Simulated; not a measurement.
NaF (rock salt, space group No. 225) at seven volumes, the unnamed program at the LDA level (PAW), scaled uniformly. One row is withheld.

```tsv
V (Å³/atom)	P (GPa)	gap on the k-mesh (eV)
10.382	7.19	7.05
10.724	4.36	6.84
11.067	1.99	6.64
11.409	-0.02	6.46
11.751	?	?
12.094	-3.12	6.12
12.436	-4.32	5.98
```

Q: Fit the shown pressures and predict the withheld one.

A: Third-order Birch–Murnaghan: P = (3/2)B₀(x^(7/2) − x^(5/2))[1 + (3/4)(B′ − 4)(x − 1)] with x = (V₀/V)^(2/3). Least squares on the six rows gives V₀ = 11.406 Å³/atom, B₀ = 61.20 GPa, B′ = 4.71. At V = 11.751, x = 0.9803 and P = -1.70 GPa. The run itself gave -1.70 GPa.

Q: Do the same for the gap.

A: A parabola in y = ln(V/V₀) gives E_g = 6.46 + (-5.9)y + (4)y² eV; at y = 0.0298 that is 6.29 eV. The run gave 6.29 eV.

Space group Fm-3m (rock salt). The LDA relaxation kept the symmetry of its start.

Potentials: the earlier of the program's two PAW sets. The files were generated under PBE; for other functionals the program regenerates the frozen cores, and for LDA and PBEsol the local potential too.
